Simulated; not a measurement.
## Se as a free-standing sheet: computed properties

Se:
```
CELL_PARAMETERS angstrom
      3.75038     0.00000     0.00000
     -1.87519     3.24792     0.00000
      0.00000     0.00000    33.00000
ATOMIC_POSITIONS crystal
  Se 0.66667 0.33333 0.45255
  Se 0.00000 0.00000 0.50000
  Se 0.33333 0.66667 0.54745
```
The layer is periodic in x and y and isolated along z.

Method: DFT-PBE with PAW potentials. Lattice and atoms are relaxed at this level; other levels are named.

### Structure

```
Quantity                                    Result
-------------------------------------  -----------
In-plane lattice                       a = 3.750 Å
Distance between the outermost nuclei       3.13 Å
```

### Electronic structure

```
Item                                                                                                                                   Value
---------------------------------------------------------------------------------------------------  ---------------------------------------
Band gap                                                                                                                  0.70 eV (indirect)
Valence-band maximum                                                                                 on the K–Γ line, 70 % of the way from K
Conduction-band minimum                                                                                                                 at Γ
Ionisation potential (Kohn–Sham)                                                                                                     5.65 eV
Electron affinity (Kohn–Sham)                                                                                                        4.95 eV
Electron effective mass, in the valley at Γ                                                                                         0.098 mₑ
Hole effective mass, in the valley on the K–Γ line, 70 % of the way from K                                   0.99 along x, 0.60 along y (mₑ)
Electron effective mass with spin–orbit coupling, in the valley at Γ                                                                0.097 mₑ
Hole effective mass with spin–orbit coupling, in the valley on the Γ–M line, 33 % of the way from Γ            11 along x, 0.16 along y (mₑ)
Gap with spin–orbit coupling                                                                                                         0.67 eV
```

Space group P-3m1 (α-tellurene (1T)-type). The layer was typed in or built on a layer type; whether it exists free-standing was not checked. The cell was relaxed with PBE under the symmetry of its start; its stability against distortions is not shown here. Spin–orbit coupling is left out wherever it is not named. Hole masses along x and y hold for one of several equivalent valleys: without spin–orbit coupling the one at k = (−0.099, 0.203) in fractional coordinates, whose principal axes are not x and y, and with it the one on the Γ–M line along y.

Potentials: the later of the program's two PAW sets.
